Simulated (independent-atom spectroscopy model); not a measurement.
X-ray reflectivity of Ta / BaTiO₃ / MgO

Simulated: specular X-ray reflectivity by Parratt recursion with Névot-Croce roughness and Henke factors; no beam divergence or background; θ is the grazing angle of incidence, not 2θ. Photon energy 17479.3 eV; layers from the top.

| layer | density (g/cm³) | thickness (nm) | roughness of its top (nm) |
| --- | --- | --- | --- |
| Ta | 14.93 | 1.94 | 0.18 |
| BaTiO₃ | 5.52 | 1.82 | 0.28 |
| MgO | 3.58 | substrate | 0.61 |

```csv
θ (°),log₁₀ R
0.1,-0.05
0.15,-0.48
0.2,-0.82
0.25,-1.08
0.3,-1.32
0.35,-1.54
0.4,-1.75
0.45,-1.94
0.5,-2.13
0.55,-2.31
0.6,-2.48
0.65,-2.66
0.7,-2.83
0.75,-3.02
0.8,-3.23
0.85,-3.45
0.9,-3.71
0.95,-3.99
1,-4.27
1.05,-4.51
1.1,-4.60
1.15,-4.57
1.2,-4.50
1.25,-4.44
1.3,-4.41
1.35,-4.40
1.4,-4.42
1.45,-4.45
1.5,-4.50
1.55,-4.56
1.6,-4.64
1.65,-4.73
1.7,-4.84
1.75,-4.96
1.8,-5.09
1.85,-5.22
1.9,-5.37
1.95,-5.51
2,-5.65
2.05,-5.76
2.1,-5.84
2.15,-5.90
2.2,-5.93
2.25,-5.94
2.3,-5.96
2.35,-5.98
2.4,-6.00
2.45,-6.04
2.5,-6.08
2.55,-6.14
```

The reflectivity stays below one half from 0.15° on. Away from its ends the grid shows 1 minimum deeper than 0.02 in log₁₀ R, and log₁₀ R is -6.1 at 2.55°.
